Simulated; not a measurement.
# Structure relaxation, TiO2

The start is a generated trial cell of TiO2 in the cotunnite structure type. The cell and all atomic positions are relaxed at zero pressure with PBEsol (plane waves to 420 eV, PAW, scalar-relativistic). The first steps use a coarse 4×6×3 k-mesh.

Initial structure:
```
CELL_PARAMETERS angstrom
      5.31058     0.00000     0.00000
      0.00000     3.15984     0.00000
      0.00000     0.00000     6.30350
ATOMIC_POSITIONS crystal
  Ti 0.73770 0.25000 0.59590
  Ti 0.23770 0.25000 0.90410
  Ti 0.26230 0.75000 0.40410
  Ti 0.76230 0.75000 0.09590
  O  0.62500 0.25000 0.92170
  O  0.12500 0.25000 0.57830
  O  0.37500 0.75000 0.07830
  O  0.87500 0.75000 0.42170
  O  0.52020 0.25000 0.33700
  O  0.02020 0.25000 0.16300
  O  0.47980 0.75000 0.66300
  O  0.97980 0.75000 0.83700
```

Question: How large is the pressure on the unrelaxed cell, and of which sign?

Answer: -11.6 GPa (negative: the cell is under tension).

Question: Which atoms feel the largest initial force, and how large is it?

Answer: 1.40 eV/Å, on O9, O10, O11, O12 (atoms numbered as listed).

Question: How much energy is released per atom?

Answer: 0.059 eV/atom.

Question: How does the volume change?

Answer: -5.6 %, from 8.81 to 8.33 Å³/atom.

Question: How do the shortest distances between atoms change?

Answer: The closest pairs of elements (up to four, under 3.6 Å), start → end: O–Ti 2.00 → 2.01 Å; O–O 2.29 → 2.33 Å; Ti–Ti 3.16 → 3.11 Å.

Question: Is the relaxed structure metallic? Give its gap.

Answer: 1.78 eV, indirect (valence top at Γ, conduction bottom at k = (0, 0.1111, 0)) (no spin-orbit coupling).

Question: Give the final cell and atomic positions.

Answer: 
Space group Pnma (No. 62); a = 5.2103 Å, b = 3.1053 Å, c = 6.1747 Å, α = β = γ = 90.00°

| atom | site | symmetry | x | y | z |
|---|---|---|---|---|---|
| Ti | 4c | .m. | 0.2482 | 0.7500 | 0.3897 |
| O | 4c | .m. | 0.1387 | 0.2500 | 0.5777 |
| O | 4c | .m. | 0.0195 | 0.2500 | 0.1559 |

The space group stays Pnma (No. 62) (the run could not lower it); the end is AFLOW prototype A2B_oP12_62_2c_c (C23, as in PbCl2), with 12 atoms in the primitive cell. Final values are on a 5×9×5 k-mesh of the relaxed cell. No spin polarisation in the result.

The run could not lose the symmetry of its start.

The first start was generated by placing the elements on the sites of a structure type. A measured structure of TiO2 has the same space group, Pnma (No. 62); the sites were not compared with it. Another known form has space group No. 61.
